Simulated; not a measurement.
## GaSb and its competing phases

These are results of DFT PBE, scalar-relativistic, plane waves, PAW, not measurements. All cells share a 420 eV cutoff and Γ-centred k meshes spaced at most about 0.3 Å⁻¹ (about 0.25 or finer for metals, 2π included). No spin polarisation.

Energies over the elements count from the elements' standard structures at the same level, with no fitted energy shifts.

Temperature and zero-point effects are left out. These runs have no spin–orbit coupling, which can matter for Sb.

The competitors are the elements and 3 reference phases of this chemical system (from databases or known types: Ga3Sb, GaSb, GaSb3), relaxed at the same level; other known phases may be missing.

The candidate was reached from: ErTl type (Pm-3m) distorted into a subgroup, changed on relaxing.

```xyz
2
Lattice="3.6150 0.0000 0.0000 0.0000 3.6150 0.0000 0.0000 0.0000 3.6150" Properties=species:S:1:pos:R:3 pbc="T T T"
Ga    0.0000    0.0000    0.0000
Sb    1.8075    1.8075    1.8075
```

Question: Is it stable, and against what?

Answer: Not the lowest form: another structure of the same formula lies lower. Its formation energy is 0.131 eV/atom. The lowest competing phase at this composition is this:

| phase | space group | source | share of atoms | ΔE_f (eV/atom) |
| --- | --- | --- | --- | --- |
| GaSb | F-43m (No. 216) | COD | 1.0000 | -0.166 |

The candidate lies 0.30 eV/atom above this phase. The candidate matches no cell in the subsets of the Crystallography Open Database and the Materials Project at hand. The margin is far too high for a likely synthesis. It has the caesium chloride type.
